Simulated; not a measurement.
Values for one crystal, relaxed and computed with LDA (plane waves, PAW); other levels are named.

| Quantity | Value |
|---|---|
| Volume per atom | 6.87 Å³ |
| Band gap | 0.43 eV (indirect) |
| Valence-band maximum | at T (k = 0.000, 0.500, 0.500) |
| Poisson's ratio | 0.20 |
| Zone-centre stability | no imaginary mode at Γ |
| Young's modulus | 622 GPa |
| Smallest direct gap on the standard path | 0.61 eV |

**Question.** Which of these materials gives this?
(A) FeB2, Pnma (Fe on 4c, B on 8d)
(B) CdS, zinc blende
(C) CdS, wurtzite
(D) B2O3, P3_121 (B on 6c, O on 6c, O on 3a)

**Answer.** A, FeB2, Pnma (Fe on 4c, B on 8d)

The first step of the workflow began from a Materials Project structure, measured or hypothetical; the Crystallography Open Database copy checked does not list it. COD files the formula under space group No. 191, so this cell is another polymorph or a model. Its standing as an ambient phase is unchecked. Symmetry was held in the LDA relaxation. No spin polarisation was allowed.

Potentials: the later of the program's two PAW sets.
